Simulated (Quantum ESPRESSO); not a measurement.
```
SnF4
1.0
    4.11907     0.00000     0.00000
    0.00000     4.11907     0.00000
    0.00000     0.00000    16.80000
F Sn
4 1
Cartesian
  0.00000   0.00000   1.87745
  2.05953   0.00000   0.00000
  0.00000   2.05953   0.00000
  0.00000   0.00000  -1.87745
  0.00000   0.00000   0.00000
```

The layer was cut from Materials Project entry mp-2706 and relaxed with PBEsol in a cell 16.8 Å high, with the Coulomb interaction truncated along z.

What does PBE (stringent potentials; Quantum ESPRESSO, PseudoDojo norm-conserving, 102 Ry, without SOC) give for the electronic structure near the Fermi level?

The PBE gap is indirect, 4.18 eV, from M to Γ; the smallest direct gap is 4.36 eV. The valence-band maximum lies 10.66 eV below the vacuum level. Spin-orbit splittings are left out.

This is a model layer cut from the bulk structure; whether it is stable on its own was not checked.
